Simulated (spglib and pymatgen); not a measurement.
**CaSi₃Pt: a form to analyse**

An unreduced description of a crystal follows.

```
CaSi3Pt
1.0
    2.11513    -2.11513    -4.92165
   -2.11513     6.34539    -4.92165
    2.11513    -2.11513     4.92165
Ca Pt Si
1 1 3
Cartesian
  1.45474   2.60131  -6.28416
 -0.66039   4.71644  -4.88385
  1.45474   0.48618   1.19035
  1.45474   0.48618  -3.73130
 -0.66039   4.71644  -7.26455
```

**Question.** Determine the space group and list the independent atoms.

**Answer.** Tetragonal, point group 4mm, Pearson symbol tI10; the primitive cell holds 5 atoms. Sites, in one of the equivalent choices of origin:

Space group I4mm (No. 107); a = 4.230 Å, b = 4.230 Å, c = 9.843 Å, α = 90.00°, β = 90.00°, γ = 90.00°

```tsv
atom	site	symmetry	x	y	z
Ca	2a	4mm	0.0000	0.0000	0.0020
Si	2a	4mm	0.0000	0.0000	0.4024
Si	4b	2mm.	0.0000	0.5000	0.2614
Pt	2a	4mm	0.0000	0.0000	0.6443
```

The structure is the DFT-relaxed one (GGA, GGA+U or r2SCAN) of Materials Project entry mp-1069604. Worked out with spglib and pymatgen to 0.01 Å.
